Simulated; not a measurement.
## Convergence test, Cu₂O₃

Computed with an electronic-structure code, DFT PBE, scalar-relativistic, plane waves, PAW.

```cif
data_structure
_symmetry_space_group_name_H-M 'P 1'
_symmetry_Int_Tables_number 1
_cell_length_a 6.1597
_cell_length_b 6.1027
_cell_length_c 5.0574
_cell_angle_alpha 94.318
_cell_angle_beta 95.787
_cell_angle_gamma 148.018
_cell_volume 95.40
loop_
_atom_site_label
_atom_site_type_symbol
_atom_site_fract_x
_atom_site_fract_y
_atom_site_fract_z
_atom_site_occupancy
Cu1 Cu 0.34645 0.67802 0.25932 1
Cu2 Cu 0.67538 0.30546 0.78283 1
Cu3 Cu 0.32069 0.14496 0.20673 1
Cu4 Cu 0.15158 0.28749 0.72297 1
O1 O 0.95052 0.17983 0.99951 1
O2 O 0.80715 0.22798 0.52986 1
O3 O 0.26230 0.84236 0.03366 1
O4 O 0.12866 0.88109 0.50492 1
O5 O 0.51584 0.43751 0.96183 1
O6 O 0.42944 0.52121 0.46131 1
```

| Item | Value |
| --- | --- |
| plane-wave cutoff | 420 eV |
| occupation rule | Gaussian smearing, 0.01 eV |
| spin treatment | unpolarised |

The atoms stay fixed while the k-point mesh is varied. ΔE is the energy extrapolated to zero smearing, less that of the reference run (10×10×6). The cell was strained and its atoms displaced at random, so that forces don't vanish. The meshes are Γ-centred. Pressure is positive in compression.

Times are rough; the reference took 2.6 min on 2 threads of Intel(R) Xeon(R) Processor @ 2.50GHz (Skylake/Cascade Lake) (shared host), peak memory 1.5 GiB.

```
   mesh  ΔE (meV/atom) P (GPa) largest change of a force component (eV/Å) gap on mesh (eV) irreducible points wall time (s)
  1×1×1            302    19.40                                       1.099             0.734                   1            3.2
  2×2×2           0.83    15.29                                       0.117             0.422                   8            6.3
  4×4×2           0.29    15.23                                       0.032             0.150                  20             14
  4×4×4          -0.32    15.27                                       0.011             0.151                  36             26
  6×6×4           0.06    15.26                                       0.003             0.103                  76             55
10×10×6           0.00    15.26                                       0.000             0.019                 304            160
```

6 further runs of this set didn't finish or converge.